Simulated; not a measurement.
AgAt (space group F-43m, from a cell of AgI)

Method: PBE, scalar-relativistic; no spin polarisation; PAW, 600 eV, 8×8×8 k-mesh, Gaussian smearing of 0.05 eV. The datasets are the program's generated set soft_2.

```
CELL_PARAMETERS angstrom
0.00000 3.40870 3.40870
3.40870 0.00000 3.40870
3.40870 3.40870 0.00000
ATOMIC_POSITIONS crystal
Ag 0.00000 0.00000 0.00000
At 0.75000 0.75000 0.75000
```

The start was a prototype's sites filled with these elements, not a measured cell.

The cell above was scaled in volume, its shape and atoms being fixed by the lattice's symmetry. Energies are counted from the cell above.

Cell and atoms are those of this level's equilibrium.

```
V (Å³/atom)  ΔE (meV/atom)  P from the stress (GPa)
     37.428          10.25                     1.60
     38.022           5.25                     1.11
     38.814           1.25                     0.52
     39.606           0.00                     0.00
     40.398           1.15                    -0.46
     41.191           4.41                    -0.86
     42.379          12.74                    -1.37
     43.567          24.54                    -1.80
```

Task: Do the energies and the pressures agree? Compare −ΔE/ΔV between neighbouring points (1 meV/Å³ = 0.1602 GPa) with the mean of their pressures.

Result: 
```
interval (Å³/atom)  −ΔE/ΔV (GPa)  mean P (GPa)
    37.43 to 38.02           1.3           1.4
    38.02 to 38.81           0.8           0.8
    38.81 to 39.61           0.3           0.3
    39.61 to 40.40          -0.2          -0.2
    40.40 to 41.19          -0.7          -0.7
    41.19 to 42.38          -1.1          -1.1
    42.38 to 43.57          -1.6          -1.6
```
They differ by 0.01 GPa at most.

Task: What do the two routes give for V0, B0 and B0′?

Result: A third-order Birch–Murnaghan fit of the energies: V0 = 39.61 Å³/atom, B0 = 24 GPa, B0′ = 5.3. A polynomial of P in ln V, with B = −dP/d ln V at P = 0: V0 = 39.61 Å³/atom, B0 = 24 GPa, B0′ = 5.4.

B0·V0 = 24.3 GPa × 39.61 Å³ = 6.01 eV/atom sets the scale: near the minimum ΔE ≈ ½ B0 V0 x², with x = V/V0 − 1, and a pressure of 0.24 GPa squeezes the volume by about 1 %. At the ends of the curve: x = −5.5 % predicts 9.1 meV/atom and the run gives 10.2; x = +10.0 % predicts 30.0 meV/atom and the run gives 24.5. Compression costs more and expansion less than the parabola says, since the crystal stiffens as it shrinks; B0′ measures that.

These numbers lack spin–orbit coupling. The cutoff lies a little under the one recommended for one of the datasets.

Cost: 8 of the runs behind this (PBE single point; inputs of 2 atoms) took 6.5 to 52 s of wall time each (median 7.6 s), on 2 threads of Arm Neoverse N1. Launch command: `dft run input.yaml --threads 2 --pin off --max-ram 3072MiB --backend cpu --events-out ev --progress --plain --runs-dir out`. The hosts were shared, so the times are rough. The program was a development build.
